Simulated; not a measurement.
A starting guess for GaP:

```xyz
4
Lattice="3.6918 0.0000 0.0000 -1.8459 3.1972 0.0000 0.0000 0.0000 5.1455" Properties=species:S:1:pos:R:3 pbc="T T T"
Ga     0.0000     0.0000     0.0000
Ga     0.0000     0.0000     2.5728
P      0.0000     2.1315     1.2864
P      1.8459     1.0657     3.8591
```

**Question.** What pressure does the unnamed program at the PBE level (PAW) find here?

**Answer.** 18.3 GPa.

**Question.** Cell and atoms are relaxed under the start's symmetry. What changes?

**Answer.** The volume grows by 14.2 % and the energy changes by -244 meV/atom; space group P6_3/mmc. Structure at the end of this first relaxation, on a coarse k-mesh:
```xyz
4
Lattice="3.6127 0.0000 0.0000 -1.8063 3.1287 0.0000 0.0000 0.0000 6.1383" Properties=species:S:1:pos:R:3 pbc="T T T"
Ga     0.0000     0.0000     0.0000
Ga     0.0000     0.0000     3.0692
P      0.0000     2.0858     1.5346
P      1.8063     1.0429     4.6038
```

The cell is a constructed one: a structure type filled with these elements; neither database checked (COD, Materials Project) lists it. It is not the phase usual at ambient conditions (space group No. 216). The PBE relaxation kept the symmetry of its start; whether a distortion lowers the energy is not shown. Spin–orbit coupling is left out wherever it is not named.

Potentials: the later of the program's two PAW sets.
